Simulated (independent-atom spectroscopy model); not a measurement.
# X-ray fluorescence of LaNb₃O₉

Material: LaNb₃O₉, density 4.896 g/cm³ (from a DFT-relaxed cell). Calculated with the Sherman equation for a thick sample under monochromatic light: primary fluorescence only, ideal detector. Only a fixed set of main lines is modelled (Kα, Kβ; from Sc Lℓ, Lη, Lα, Lβ1-4,6,15, Lγ1-3; from Gd Mα and Mβ, which are rough), and Siegbahn partners within 80 eV are merged at their weighted mean. Lines under 1 keV or 0.3 % are left out.

Input settings:

```yaml
task: "xrf"
elements: ["La", "Nb", "O"]
counts: [1, 3, 9]
density: 4.896   # g/cm^3
photon_energy: 15.0   # keV
incidence_angle: 30   # deg
take_off_angle: 60   # deg
```

Conditions: 15 keV photons, incidence 30°, take-off 60° from the surface.

| energy (keV) | assignment | relative intensity | depth (μm) |
| --- | --- | --- | --- |
| 1.902 | Nb Lℓ | 0.43 | 1.2 |
| 2.166 | Nb Lα1,2 | 15.1 | 1.7 |
| 2.257 | Nb Lβ1 | 5.5 | 1.8 |
| 2.329 | Nb Lβ3,4 | 3.5 | 2.0 |
| 2.367 | Nb Lβ2,15 | 0.45 | 2.1 |
| 2.664 | Nb Lγ2,3 | 0.30 | 1.1 |
| 4.121 | La Lℓ | 2.9 | 3.0 |
| 4.529 | La Lη | 1.5 | 3.7 |
| 4.649 | La Lα1,2 | 100.0 | 3.9 |
| 5.042 | La Lβ1 | 69.5 | 4.7 |
| 5.062 | La Lβ4 | 13.8 | 4.7 |
| 5.143 | La Lβ3 | 22.0 | 4.9 |
| 5.212 | La Lβ6 | 1.1 | 5.1 |
| 5.384 | La Lβ2,15 | 22.7 | 5.4 |
| 5.792 | La Lγ1 | 12.2 | 4.9 |
| 6.069 | La Lγ2,3 | 8.4 | 4.9 |

The depth is the 1/e sampling depth of each line in this geometry.

No peak is listed for O: its lines are not excited, lie outside the range or fall under the cut.
